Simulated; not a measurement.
Problem. Each is relaxed and computed with r²SCAN (plane waves, PAW). Which is the only metal?
A. BP, rock salt
B. MgS, rock salt
C. LiPS3, C2/m (Pearson symbol mS20)
D. BN, Pm-3n (B on 6c, N on 6d)

Solution. A, BP, rock salt. BP: metal; BN: gap 4.76 eV (indirect); LiPS3: gap 2.12 eV (indirect); MgS: gap 3.46 eV (indirect). Constructed cells (a structure type filled with these elements, in neither database checked): BP, rock salt. Typed or built starts, not in the databases checked: BN, Pm-3n (B on 6c, N on 6d). Not the usual ambient phase: BP, rock salt; BN, Pm-3n (B on 6c, N on 6d). Standing as an ambient phase not checked: LiPS3, C2/m (Pearson symbol mS20). All cells were relaxed under the symmetry of their starts (and spin orders); stability against distortions was not tested throughout.

Potentials: the later of the program's two PAW sets.
